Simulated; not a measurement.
Si3N4 in space group Fd-3m (No. 227; Si on 16c, Si on 8b, N on 32e) at seven volumes, the unnamed program at the r²SCAN level (PAW), atoms relaxed at each in a fixed cubic cell. One row is withheld.

| V (Å³/atom) | P (GPa) | gap on the k-mesh (eV) |
|---|---|---|
| 7.506 | ? | ? |
| 7.754 | 22.60 | 4.31 |
| 8.001 | 10.45 | 4.17 |
| 8.248 | 0.02 | 4.03 |
| 8.496 | -8.93 | 3.90 |
| 8.743 | -16.60 | 3.78 |
| 8.991 | -23.15 | 3.66 |

### Question
Fit the shown pressures and predict the withheld one.

### Answer
P = (3/2)B₀(x^(7/2) − x^(5/2))[1 + (3/4)(B′ − 4)(x − 1)] with x = (V₀/V)^(2/3). Least squares on the six rows gives V₀ = 8.249 Å³/atom, B₀ = 321 GPa, B′ = 4.16. At V = 7.506, x = 1.0649 and P = 36.89 GPa. The run itself gave 36.74 GPa.

### Question
Do the same for the gap.

### Answer
A parabola in y = ln(V/V₀) gives E_g = 4.03 + (-4.4)y + (2)y² eV; at y = -0.0944 that is 4.46 eV. The run gave 4.45 eV.

Symmetry was held in the r²SCAN relaxation.

Potentials: the later of the program's two PAW sets.
